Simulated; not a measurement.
## Equation of state of GdPd3 under PBEsol

The structure is cubic, space group Pm-3m (No. 221). Conventional cell: a = 4.080 Å, b = 4.080 Å, c = 4.080 Å, α = 90.00°, β = 90.00°, γ = 90.00°. Around Gd (site symmetry m-3m) lie 12 Pd at 2.88 Å. Pd (site symmetry 4/mmm) has 4 Gd at 2.88 Å and 8 Pd at 2.88 Å as nearest neighbours.

The cell was scaled at fixed shape and fractions and run with an electronic-structure code, built-in PAW, cutoff 420 eV; PBEsol, k mesh 7 × 7 × 7 on the cell of 4 atoms, fermi-dirac occupations of 0.05 eV, non-collinear spin, ferromagnetic start, spin-orbit coupling. The potentials were made for PBE. Energies are those that the program minimises, any entropy of the smearing included. For a metal such a mesh isn't converged to the digits shown. The magnetic state is the one that the start led to, which needn't be the lowest. Plain semilocal runs treat an open f shell poorly.

```tsv
V (Å³/atom)	energy over the lowest row (meV/atom)
15.9606	24.55
16.3002	9.06
16.6397	1.17
16.9793	0.00
17.3189	4.80
17.6585	?
17.9981	29.67
```

Question: Fit the third-order Birch-Murnaghan form, give V0, B0 and B′, and predict the energy left open.

Answer: With y = (V0/V)^(2/3), E = E0 + (9 V0 B0/16) [(y - 1)³ B′ + (y - 1)² (6 - 4y)]. Least squares through the rows shown give V0 = 16.8711 Å³/atom, E0 = -0.31 meV, B0 = 145.1 GPa (1 eV/Å³ = 160.218 GPa) and B′ = 4.98, with a largest miss of 0.01 meV. At V = 17.6585 the form with these constants gives 14.88 meV; the run gave 14.90 meV an atom.

The PBEsol equation of state with spin-orbit coupling behind this (4 atoms in its input) took 33 min (wall time) on 2 threads of Arm Neoverse N1. The host was shared, so the time is rough. The program was a development build.
